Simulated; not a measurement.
Input file for the program:

Input:
```yaml
crystal:
  lattice:
    - [-4.020249698, 4.020249698, 7.0099425447]
    - [4.020249698, -4.020249698, 7.0099425447]
    - [4.020249698, 4.020249698, -7.0099425447]
  atoms:
    - { symbol: La, position: [0.031640387, 0.1741264245, 0.5] }
    - { symbol: La, position: [0.968359613, 0.8258735755, 0.5] }
    - { symbol: La, position: [0.1741264245, 0.6741264245, 0.1424860375] }
    - { symbol: La, position: [0.8258735755, 0.3258735755, 0.8575139625] }
    - { symbol: La, position: [0.6741264245, 0.531640387, 0.5] }
    - { symbol: La, position: [0.3258735755, 0.468359613, 0.5] }
    - { symbol: La, position: [0.531640387, 0.031640387, 0.8575139625] }
    - { symbol: La, position: [0.468359613, 0.968359613, 0.1424860375] }
    - { symbol: La, position: [0.5, 0.5, 0.0] }
    - { symbol: La, position: [0.0, 0.0, 0.0] }
    - { symbol: Si, position: [0.1116143151, 0.6116143151, 0.7232286302] }
    - { symbol: Si, position: [0.8883856849, 0.3883856849, 0.2767713698] }
    - { symbol: Si, position: [0.6116143151, 0.8883856849, 0.5] }
    - { symbol: Si, position: [0.3883856849, 0.1116143151, 0.5] }
    - { symbol: Si, position: [0.75, 0.75, 0.0] }
    - { symbol: Si, position: [0.25, 0.25, 0.0] }
kpoints:
  mp_grid: { grid: [7, 7, 7] }
hamiltonian:
  xc: r2scan
  pseudopotentials: { kind: paw }
magnetization: { spin_polarized: true }
scf:
  occupations: { method: gaussian, width: 0.05 }
relax:
  f_tol: 0.01
  max_steps: 60
  cell: { stress_tol: 0.008 }
output: { eigenvalues: true, populations: true }
```

Output (shortened):

```
WARN where an SCF of this run starts from atoms to list the orders of its open shells, La (sites 0, 1, 2, 3, 4, 5, 6, 7, from 0) starts with …
La: projections on atomic orbitals take those of the free atom [Kr 4d10] 4f0 5s2 5p6 5d1 6s2, of charge +0.00 (hamiltonian.pseudopotentials.projection_atoms) …
Pseudopotential: La, paw, valence charge 11
Pseudopotential: Si, paw, valence charge 4
Functional definition: r2SCAN
Crystal: 16 atoms, lattice volume = 453.190 Å³
Basis set: ecut = 500 eV, 11589 PW (Γ), exchange–correlation on 288×288×288 points (64 copies of the dense FFT grid, shifted against one another)
Bands: 85, of which v1, the nominal top of the filled ones, is band 67 counted from 1 (66 counted from 0)
Symmetry: 16 space group operations
Space group: I4/mcm (ITA 140), of the structure as read, at distance tolerance 7.7e-5 Å
k-points: 40 of 343
Mixer restart at iter 1: flushing history
spin=Collinear: Kerker preconditioning applied to the charge; magnetization (m = ρ↑ − ρ↓) channel mixes plain (no charge-response kernel on spin).
Mixer restart at iter 6: flushing history
SCF 1 converged in 21 iterations: F = -66492.011079 eV  dr2 = 2.57e-9
relax step   1: F+E_penalty+E_count = -66492.01107943 eV  Δ(F+E_penalty+E_count) = +0.000e0 eV  max|allowed force component| = 2.073e-2 eV/Å  Δτ_max = 0.0000 Å  P = -0.005 GPa  Ω = 453.190 Å³  (21 SCF iters, dr2 threshold 1.00e-7 eV, accepted)
Crystal: 16 atoms, lattice volume = 453.108 Å³
Basis set: ecut = 500 eV, 11605 PW (Γ), exchange–correlation on 288×288×288 points (64 copies of the dense FFT grid, shifted against one another)
… this step starts from the density that it was given
spin=Collinear: Kerker preconditioning applied to the charge; magnetization (m = ρ↑ − ρ↓) channel mixes plain (no charge-response kernel on spin).
SCF 2 converged in 11 iterations: F = -66492.011262 eV  dr2 = 5.30e-9
relax step   2: F+E_penalty+E_count = -66492.01126176 eV  Δ(F+E_penalty+E_count) = -1.823e-4 eV  max|allowed force component| = 9.918e-3 eV/Å  Δτ_max = 0.0029 Å  P = +0.005 GPa  Ω = 453.108 Å³  energy of the carried Pulay correction = +1.437e-5 eV  (11 SCF …
Crystal: 16 atoms, lattice volume = 453.203 Å³
spin=Collinear: Kerker preconditioning applied to the charge; magnetization (m = ρ↑ − ρ↓) channel mixes plain (no charge-response kernel on spin).
SCF 3 converged in 14 iterations: F = -66492.011343 eV  dr2 = 2.73e-11
relax step   3: F+E_penalty+E_count = -66492.01134305 eV  Δ(F+E_penalty+E_count) = -8.128e-5 eV  max|allowed force component| = 7.160e-3 eV/Å  Δτ_max = 0.0041 Å  P = +0.004 GPa  Ω = 453.203 Å³  energy of the carried Pulay correction = -2.236e-6 eV  (14 SCF …
Crystal: 16 atoms, lattice volume = 453.203 Å³
spin=Collinear: Kerker preconditioning applied to the charge; magnetization (m = ρ↑ − ρ↓) channel mixes plain (no charge-response kernel on spin).
SCF 4 converged in 13 iterations: F = -66492.011342 eV  dr2 = 1.55e-12
relax step   4: F+E_penalty+E_count = -66492.01134194 eV  Δ(F+E_penalty+E_count) = +1.104e-6 eV  max|allowed force component| = 7.161e-3 eV/Å  Δτ_max = 0.0000 Å  P = +0.004 GPa  Ω = 453.203 Å³  stress off target by 6.94e-3 GPa  SCF on the basis re-selected at …
the relaxation's final electronic state is not compared with the one that a single-point calculation of its input finds at the relaxed geometry …
SCF converged after 13 iterations
Stability not checked (another_mixer)
Magnetization: -1.9469 μB (66.0266 up, 67.9734 down)
Absolute magnetization: 4.1467 μB (∫|ρ↑−ρ↓|, with the PAW one-centre terms)
Spin contamination: 1.0981 ħ² per cell (⟨S²⟩ above its minimum at these occupations)
Per-site moments (μB) at R_I (Å): [(-0.05409025024822811, 1.3019930072561656), (-0.05409025024822804, 1.3019930072561658), (-0.05409025024822814, 1.3019930072561656), (-0.05409025024822796, 1.3019930072561652), (-0.05409025024822802, 1.3019930072561647), …
Free energy (F): -66492.011342 eV
Harris-Foulkes:  -66492.011342 eV  (|F-HF|=0.00e0)
Internal energy: -66491.998558 eV  (E = F + TS)
E sigma→0 (E₀):  -66492.004950 eV
Entropy (-TS):   -0.012784 eV (-0.799 meV/atom)
Fermi energy:    10.957301 eV
--- Per-component energies (eV) ---
  E_band       = -394.503599
  E_kinetic    = 2167.553829
  E_local      = -3354.373973  (includes V_loc(G=0)·N_el)
  E_nonlocal   = 1082.255037
  E_hartree    = 1080.100483
  E_xc         = -1633.878039
  E_vxc        = -1906.005865  (∫ρ·V_xc dr)
  E_paw        = -57488.702518  (= ΣΔE_a)
  E_vpaw       = -637.078161  (= ΣTr[D̂ρ^β])
  E_aug_tail   = 0.000029  (compensation charges beyond the density's cutoff)
  E_vtau       = 92.944563  (kinetic-family band-sum trace: ∫τ·v_τ [+ j·A + Jᵃ·Aᵃ] dr)
  E_ewald      = -8345.179931
  E_core_change = 0.226526  (= ΣΔE_core)
  E_smearing   = -0.012784  (= −TS)
  E_closure    = 0.000000  (closes the sum)
  Σ components = -66492.011342   (vs F -66492.011342, Δ=0.00e0)
--- Forces (eV/Å), atoms counted from 1 ---
  atom   1  La     0.00197286    -0.00197286    -0.00079856
  atom   2  La    -0.00197286     0.00197286     0.00079856
  atom   3  La     0.00197286     0.00197286    -0.00079856
  atom   4  La    -0.00197286    -0.00197286     0.00079856
  atom   5  La    -0.00197286     0.00197286    -0.00079856
  atom   6  La     0.00197286    -0.00197286     0.00079856
  atom   7  La    -0.00197286    -0.00197286    -0.00079856
  atom   8  La     0.00197286     0.00197286     0.00079856
  atom   9  La     0.00000000     0.00000000     0.00000000
  atom  10  La     0.00000000     0.00000000     0.00000000
  atom  11  Si     0.00716094     0.00716094     0.00000000
  atom  12  Si    -0.00716094    -0.00716094     0.00000000
  atom  13  Si    -0.00716094     0.00716094     0.00000000
  atom  14  Si     0.00716094    -0.00716094     0.00000000
  atom  15  Si     0.00000000     0.00000000     0.00000000
  atom  16  Si     0.00000000     0.00000000     0.00000000
  max |Σ_I F_I| component: 9.11e-18 eV/Å
--- Stress (GPa, compression-positive) ---
        0.006940       0.000000       0.000000
        0.000000       0.006940       0.000000
        0.000000       0.000000      -0.001607
  P = ⅓ Tr σ = 0.0041 GPa (0.041 kbar)
--- Band table (eV; the first three rows and the last of 80) ---
  k-point 0 ↑: bands = ["-22.9793", "-22.8759", "-22.8759", "-22.8677", "-22.7634", "-22.7553", "-22.7553", "-22.7511", "-22.7411", "-22.6976", "-6.9782", "-6.9416", "-6.7852", "-6.7134", "-6.7134", "-6.7014", "-6.7014", "-6.5088", "-6.4361", "-6.4361", …
  k-point 1 ↑: bands = ["-22.9721", "-22.8791", "-22.8760", "-22.8700", "-22.7805", "-22.7615", "-22.7580", "-22.7496", "-22.7158", "-22.7001", "-6.9912", "-6.9299", "-6.7543", "-6.7169", "-6.7022", "-6.6881", "-6.6766", "-6.4903", "-6.4657", "-6.4544", …
  k-point 2 ↑: bands = ["-22.9523", "-22.8858", "-22.8787", "-22.8762", "-22.8052", "-22.7639", "-22.7580", "-22.7461", "-22.7060", "-22.6906", "-7.0123", "-6.8942", "-6.7435", "-6.7085", "-6.6678", "-6.6341", "-6.6234", "-6.4912", "-6.4855", "-6.4777", …
  k-point 39 ↓: bands = ["-22.9973", "-22.9533", "-22.9511", "-22.9175", "-22.9018", "-22.8858", "-22.7905", "-22.7736", "-22.7726", "-22.7415", "-7.0709", "-7.0563", "-6.8831", "-6.8782", "-6.8320", "-6.8186", "-6.8019", "-6.5909", "-6.5769", "-6.5359", …
--- Relaxed structure (3 steps of the walk, 3 accepted, 1 SCFs on fresh bases) ---
  F+E_penalty+E_count = -66492.01134194 eV   max|allowed force component| = 7.161e-3 eV/Å   (the final SCF, on the basis selected at the relaxed cell)
  cell:  # Å, volume = 453.2030 Å³
    - [-4.018496298883689, 4.018496298883689, 7.0162596419929715]
    - [4.018496298883689, -4.018496298883689, 7.0162596419929715]
    - [4.018496298883689, 4.018496298883689, -7.0162596419929715]
  atoms:
    - { symbol: La, position: [0.031677235933862236, 0.17407068019397512, 0.4999999999999999] }
    - { symbol: La, position: [0.9683227640661376, 0.8259293198060248, 0.4999999999999999] }
    - { symbol: La, position: [0.17407068019397534, 0.6740706801939753, 0.14239344426011288] }
    - { symbol: La, position: [0.8259293198060248, 0.3259293198060248, 0.8576065557398871] }
    - { symbol: La, position: [0.6740706801939752, 0.5316772359338624, 0.4999999999999999] }
    - { symbol: La, position: [0.3259293198060248, 0.4683227640661377, 0.4999999999999999] }
    - { symbol: La, position: [0.5316772359338623, 0.03167723593386218, 0.857606555739887] }
    - { symbol: La, position: [0.4683227640661378, 0.9683227640661376, 0.14239344426011288] }
    - { symbol: La, position: [0.5, 0.5, 0.0] }
    - { symbol: La, position: [0.0, 0.0, 0.0] }
    - { symbol: Si, position: [0.11114075512067238, 0.6111407551206723, 0.7222815102413446] }
    - { symbol: Si, position: [0.8888592448793278, 0.38885924487932777, 0.27771848975865526] }
    - { symbol: Si, position: [0.6111407551206723, 0.8888592448793275, 0.4999999999999999] }
    - { symbol: Si, position: [0.3888592448793276, 0.11114075512067231, 0.4999999999999999] }
    - { symbol: Si, position: [0.75, 0.75, 0.0] }
    - { symbol: Si, position: [0.25, 0.25, 0.0] }
--- Löwdin populations: 16 sites ---
  site symbol       q [e]    m [muB]
     0     La     10.7923    -0.0796
     1     La     10.7923    -0.0796
     2     La     10.7923    -0.0796
     3     La     10.7923    -0.0796
     4     La     10.7923    -0.0796
     5     La     10.7923    -0.0796
     6     La     10.7923    -0.0796
     7     La     10.7923    -0.0796
     8     La     10.7616    -0.7847
     9     La     10.7616    -0.7847
    10     Si      4.2242     0.0330
    11     Si      4.2242     0.0330
    12     Si      4.2242     0.0330
    13     Si      4.2242     0.0330
    14     Si      4.4438     0.0724
    15     Si      4.4438     0.0724
  spilling = 0.002641 (of n_electrons = 134.000000)
```

Cost: very roughly 60 core-minutes on shared cores.

The workflow started from a Materials Project entry (that database holds measured and hypothetical structures alike); the Crystallography Open Database files this formula in space group No. 140, but the cells were not matched. Whether it is the stable phase at ambient conditions was not checked. The r²SCAN relaxation kept the symmetry of its start; its stability against distortions is not shown here. The run shown started spin-polarised, from site moments left out of the input above, and ended with all La moments parallel and small opposite moments on Si; the last run of the workflow is ferromagnetic, chosen from 3 collinear starts compared on coarse meshes (ties went to the first, and starts can fall back to one state), not a proven ground state. The other two starts lost their moments and ended higher in energy. r²SCAN tends to overstate magnetism in metals, so the moments on La may be the functional's error rather than a property of the compound. Scalar-relativistic: spin–orbit coupling is off unless named, which matters more the heavier the elements.

Potentials: the later of the program's two PAW sets.

The program is a plane-wave DFT code.
